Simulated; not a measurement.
KBr:
```
CELL_PARAMETERS angstrom
      0.00000     3.18579     3.18579
      3.18579     0.00000     3.18579
      3.18579     3.18579     0.00000
ATOMIC_POSITIONS crystal
  K  0.00000 0.00000 0.00000
  Br 0.50000 0.50000 0.50000
```

Cartesian axes are those of the cell as given.

### Question
Give the high-frequency dielectric tensor and the Born effective charge tensors of the independent atoms from DFPT, plane-wave PAW LDA.

### Answer

ε∞:
```
2.76  0.00  0.00
0.00  2.76  0.00
0.00  0.00  2.76
```
Z* of atom 1 (K), rows: field, columns: displacement, in e:
```
1.10  0.00  0.00
0.00  1.10  0.00
0.00  0.00  1.10
```
Z* of atom 2 (Br), rows: field, columns: displacement, in e:
```
-1.10   0.00   0.00
 0.00  -1.10   0.00
 0.00   0.00  -1.10
```

Space group Fm-3m (rock salt). The LDA relaxation kept the symmetry of its start; phonons on a q-mesh show no instability. Scalar-relativistic: spin–orbit coupling is off unless named, which matters more the heavier the elements.

Potentials: the later of the program's two PAW sets.
